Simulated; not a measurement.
A run. Input:

Input:
```yaml
crystal:
  lattice:
    - [4.4253502674, -5.6832524033, 0.0]
    - [4.4253502674, 5.6832524033, 0.0]
    - [0.0, 0.0, 5.2333559003]
  atoms:
    - { symbol: Ca, position: [0.8906862934, 0.1093137066, 0.25] }
    - { symbol: Ca, position: [0.1093137066, 0.8906862934, 0.75] }
    - { symbol: Ca, position: [0.4081371451, 0.1861351373, 0.25] }
    - { symbol: Ca, position: [0.5918628549, 0.8138648627, 0.75] }
    - { symbol: Ca, position: [0.1861351373, 0.4081371451, 0.75] }
    - { symbol: Ca, position: [0.8138648627, 0.5918628549, 0.25] }
    - { symbol: Sn, position: [0.693288411, 0.306711589, 0.75] }
    - { symbol: Sn, position: [0.306711589, 0.693288411, 0.25] }
    - { symbol: H, position: [0.1516397049, 0.1516397049, 0.0] }
    - { symbol: H, position: [0.8483602951, 0.8483602951, 0.0] }
    - { symbol: H, position: [0.8483602951, 0.8483602951, 0.5] }
    - { symbol: H, position: [0.1516397049, 0.1516397049, 0.5] }
kpoints:
  mp_grid: { grid: [4, 4, 6] }
  band_path:
    path:
      - [[0.0, 0.0, 0.0], [-0.5, 0.5, 0.0], [-0.4015798322, 0.5984201678, 0.0]]  # Γ-Y-C_0
      - [[0.4015798322, 0.4015798322, 0.0], [0.0, 0.0, 0.0], [0.0, 0.0, 0.5], [0.4015798322, 0.4015798322, 0.5]]  # Σ_0-Γ-Z-A_0
      - [[-0.4015798322, 0.5984201678, 0.5], [-0.5, 0.5, 0.5], [-0.5, 0.5, 0.0]]  # E_0-T-Y
      - [[0.0, 0.0, 0.0], [0.0, 0.5, 0.0], [0.0, 0.5, 0.5], [0.0, 0.0, 0.5], [-0.5, 0.5, 0.5]]  # Γ-S-R-Z-T
      - [VBM, CBM]
    npoints: 10
hamiltonian:
  xc: r2scan
  pseudopotentials: { kind: paw }
scf:
  n_extra_bands: 24
  convergence: { dr2_threshold: 0.0000000001 }
  occupations: { method: fixed }
checkpoint: { write: static.run }
output:
  forces: true
  stress: true
  eigenvalues: true
  cutoff_correction: 700 eV
  dos:
    e_range: [-15.0, 12.0]
    de: 0.05
    nscf_kmesh: { grid: [6, 6, 8] }
    projected: { site_lists: { cell: [Ca, H, Sn] } }
```

Output (shortened):

```
Pseudopotential: Ca, paw, valence charge 10
Pseudopotential: Sn, paw, valence charge 14
Pseudopotential: H, paw, valence charge 1
Functional definition: r2SCAN
Crystal: 12 atoms, lattice volume = 263.242 Å³
Basis set: ecut = 500 eV, 6687 PW (Γ), exchange–correlation on 216×216×160 points (64 copies of the dense FFT grid, shifted against one another)
Bands: 70, of which v1, the nominal top of the filled ones, is band 46 counted from 1 (45 counted from 0)
Symmetry: 8 space group operations
Space group: Cmcm (ITA 63), of the structure as read, at distance tolerance 6.4e-5 Å
k-points: 28 of 96
SCF iter   1: F=—  HF=-23079.849919 eV  |F-HF|=—  |Δ(HF+E_count)|=         —  Δρ=5.73e-3  dr2=1.35e-1  dr2_τ=3.07e-2  ethr=1.77e-3  ⟨swp⟩=6.0  Hψ=6898  notcnv=0  defer=574
preconditioner: auto → Resta (q_TF=auto, 2.290 Å⁻¹)
SCF iter   2: F=—  HF=-23080.096361 eV  |F-HF|=—  |Δ(HF+E_count)|=   2.46e-1  Δρ=3.00e-3  dr2=3.93e-2  dr2_τ=5.34e-4  ethr=1.46e-4  ⟨swp⟩=3.1  Hψ=3507  notcnv=0  defer=615
SCF iter   3: F=—  HF=-23080.091518 eV  |F-HF|=—  |Δ(HF+E_count)|=   4.84e-3  Δρ=5.76e-4  dr2=6.53e-4  dr2_τ=1.50e-4  ethr=4.27e-5  ⟨swp⟩=4.0  Hψ=3109  notcnv=0  defer=616
SCF iter   4: F=—  HF=-23080.092043 eV  |F-HF|=—  |Δ(HF+E_count)|=   5.25e-4  Δρ=2.06e-4  dr2=1.16e-4  dr2_τ=4.25e-6  ethr=7.09e-7  ⟨swp⟩=2.5  Hψ=1908  notcnv=0  defer=616
SCF iter   5: F=—  HF=-23080.092141 eV  |F-HF|=—  |Δ(HF+E_count)|=   9.82e-5  Δρ=4.33e-5  dr2=8.36e-6  dr2_τ=2.91e-7  ethr=1.26e-7  ⟨swp⟩=3.0  Hψ=2865  notcnv=0  defer=615
SCF iter   6: F=—  HF=-23080.092318 eV  |F-HF|=—  |Δ(HF+E_count)|=   1.77e-4  Δρ=1.41e-5  dr2=6.90e-7  dr2_τ=2.73e-8  ethr=9.09e-9  ⟨swp⟩=2.0  Hψ=2585  notcnv=0  defer=607
SCF iter   7: F=—  HF=-23080.092319 eV  |F-HF|=—  |Δ(HF+E_count)|=   7.27e-7  Δρ=4.60e-6  dr2=7.35e-8  dr2_τ=4.04e-9  ethr=7.50e-10  ⟨swp⟩=2.4  Hψ=2664  notcnv=0  defer=607
SCF iter   8: F=—  HF=-23080.092319 eV  |F-HF|=—  |Δ(HF+E_count)|=   4.96e-8  Δρ=1.37e-6  dr2=6.67e-9  dr2_τ=2.32e-10  ethr=7.99e-11  ⟨swp⟩=2.3  Hψ=2563  notcnv=0  defer=607
SCF iter  10: F=-23080.092319 eV  HF=-23080.092319 eV  |F-HF|=7.28e-12  |Δ(HF+E_count)|=  3.27e-11  Δρ=9.77e-8  dr2=2.91e-11  dr2_τ=1.16e-12  ethr=1.00e-12  ⟨swp⟩=19.9  Hψ=16188  notcnv=0
SCF 1 converged in 10 iterations: F = -23080.092319 eV  dr2 = 2.91e-11
NSCF: frozen V_eff on 52 k-points
NSCF: frozen V_eff on 52 k-points
NSCF: frozen V_eff on 49 k-points
NSCF: frozen V_eff on 10 k-points
NSCF: frozen V_eff on 5 k-points
NSCF: frozen V_eff on 5 k-points
NSCF: frozen V_eff on 5 k-points
NSCF: frozen V_eff on 5 k-points
NSCF: frozen V_eff on 125 k-points
NSCF: frozen V_eff on 65 k-points
SCF converged after 10 iterations
Free energy (F): -23080.092319 eV
Harris-Foulkes:  -23080.092319 eV  (|F-HF|=7.28e-12)
Internal energy: -23080.092319 eV  (E = F + TS)
E sigma→0 (E₀):  -23080.092319 eV
Estimated correction to a cutoff of 700 eV: -0.008031 eV
Fermi energy:    6.752670 eV
--- Per-component energies (eV) ---
  E_band       = -1196.241543
  E_kinetic    = 2098.111993
  E_local      = -6659.411966  (includes V_loc(G=0)·N_el)
  E_nonlocal   = 319.252776
  E_hartree    = 2744.211164
  E_xc         = -1605.796327
  E_vxc        = -1421.678058  (∫ρ·V_xc dr)
  E_paw        = -13507.827954  (= ΣΔE_a)
  E_vpaw       = -1105.723881  (= ΣTr[D̂ρ^β])
  E_aug_tail   = -0.001820  (compensation charges beyond the density's cutoff)
  E_vtau       = 84.787266  (kinetic-family band-sum trace: ∫τ·v_τ [+ j·A + Jᵃ·Aᵃ] dr)
  E_ewald      = -6468.776834
  E_core_change = 0.146648  (= ΣΔE_core)
  E_smearing   =  0.000000  (= −TS)
  E_closure    = 0.000000  (closes the sum)
  Σ components = -23080.092319   (vs F -23080.092319, Δ=0.00e0)
  [band-id]    e_kinetic+e_local+e_nonlocal+2·e_hartree+e_vxc+e_vpaw+e_augmentation_tail+e_vtau = -1196.241361   (vs E_band -1196.241543, Δ=1.82e-4)
--- Forces (eV/Å), atoms counted from 1 ---
  atom   1  Ca     0.00000000     0.00220765     0.00000000
  atom   2  Ca     0.00000000    -0.00220765     0.00000000
  atom   3  Ca     0.00094255     0.00073506     0.00000000
  atom   4  Ca    -0.00094255    -0.00073506     0.00000000
  atom   5  Ca     0.00094255    -0.00073506     0.00000000
  atom   6  Ca    -0.00094255     0.00073506     0.00000000
  atom   7  Sn     0.00000000     0.00079118     0.00000000
  atom   8  Sn     0.00000000    -0.00079118     0.00000000
  atom   9  H      0.00046237     0.00000000     0.00000000
  atom  10  H     -0.00046237     0.00000000     0.00000000
  atom  11  H     -0.00046237     0.00000000     0.00000000
  atom  12  H      0.00046237     0.00000000     0.00000000
  max |Σ_I F_I| component: 1.08e-19 eV/Å
--- Stress (GPa, compression-positive) ---
        0.007493       0.000000       0.000000
        0.000000      -0.002559       0.000000
        0.000000       0.000000       0.000401
  P = ⅓ Tr σ = 0.0018 GPa (0.018 kbar)
--- Band table (eV; the first three rows and the last of 28) ---
  k-point 0: bands = ["-35.9630", "-35.9480", "-35.9424", "-35.9374", "-35.9145", "-35.9058", "-16.2444", "-16.2277", "-16.1707", "-16.1697", "-16.1615", "-16.1487", "-16.1132", "-16.1039", "-16.0963", "-16.0510", "-16.0449", "-16.0378", "-16.0346", …
  k-point 1: bands = ["-35.9614", "-35.9473", "-35.9435", "-35.9380", "-35.9141", "-35.9067", "-16.2415", "-16.2281", "-16.1942", "-16.1713", "-16.1693", "-16.1405", "-16.1125", "-16.0989", "-16.0795", "-16.0566", "-16.0495", "-16.0324", "-16.0308", …
  k-point 2: bands = ["-35.9571", "-35.9467", "-35.9453", "-35.9400", "-35.9130", "-35.9087", "-16.2351", "-16.2270", "-16.2150", "-16.2000", "-16.1643", "-16.1373", "-16.1056", "-16.0918", "-16.0719", "-16.0590", "-16.0461", "-16.0246", "-16.0232", …
  k-point 27: bands = ["-35.9496", "-35.9496", "-35.9426", "-35.9426", "-35.9132", "-35.9132", "-16.1816", "-16.1816", "-16.1733", "-16.1733", "-16.1595", "-16.1595", "-16.1077", "-16.1077", "-16.0893", "-16.0893", "-16.0430", "-16.0430", "-16.0379", …
```

Cost: very roughly 10 core-minutes on shared cores.

The first step of the workflow began from a Materials Project structure, measured or hypothetical; the Crystallography Open Database files this formula in space group No. 63, but the cells were not matched. Whether it is the stable phase at ambient conditions was not checked. Symmetry was held in the r²SCAN relaxation; whether a distortion lowers the energy is not shown. Spin–orbit coupling is left out wherever it is not named.

Potentials: the later of the program's two PAW sets.

The program is a plane-wave DFT code.
